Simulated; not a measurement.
A plane-wave DFT run (scalar-relativistic PAW potentials unless the input names others): input and command.

```yaml
crystal:
  lattice:
    - [-3.1451670298, 3.1451670298, 3.1451670298]
    - [3.1451670298, -3.1451670298, 3.1451670298]
    - [3.1451670298, 3.1451670298, -3.1451670298]
  atoms:
    - { symbol: Li, position: [0.5, 0.5, 0.5] }
    - { symbol: Li, position: [0.0, 0.0, 0.5] }
    - { symbol: Li, position: [0.0, 0.5, 0.0] }
    - { symbol: Li, position: [0.5, 0.0, 0.0] }
    - { symbol: Ag, position: [0.0, 0.5, 0.5] }
    - { symbol: Cd, position: [0.5, 0.0, 0.5] }
    - { symbol: Ag, position: [0.5, 0.5, 0.0] }
    - { symbol: Ag, position: [0.0, 0.0, 0.0] }
basis:
  ecutwfc: 420
kpoints:
  mp_grid: { grid: [8, 8, 8] }
hamiltonian:
  xc: pbesol
scf:
  occupations: { method: gaussian, width: 0.1 }
  conv_thr: 400
  max_iter: 60
output:
  forces: true
  eigenvalues: true
  stress: true
```

```bash
dft run input.yaml --threads 1 --pin off --max-ram 2560MiB --backend cpu --events-out ev --progress --plain --runs-dir out
```

Problem. What is wrong with this input?

Solution. The program refuses it, because of a keyword of another program (scf.conv_thr: not typed → 400). Without that key it is accepted.

Abridged log:
```
Error: YAML parse error: error: line 23 column 3: unknown field `conv_thr`, expected one of max_iter, algorithm, n_extra_bands, self_checks, convergence, lower_state_search, omitted_lower_state_checks, lower_solution_reach, mixing, occupations, eigensolver, initial_density, exx
  --> <input>:23:3
   |
21 | scf:
22 |   occupations: { method: gaussian, width: 0.1 }
23 |   conv_thr: 400
   |   ^ unknown field `conv_thr`, expected one of max_iter, algorithm, n_extra_bands, self_checks, convergence, lower_state_search, omitted_lower_state_checks, lower_solution_reach, mixing, occupations, eigensolver, initial_density, exx
24 |   max_iter: 60
25 | output:
   |
```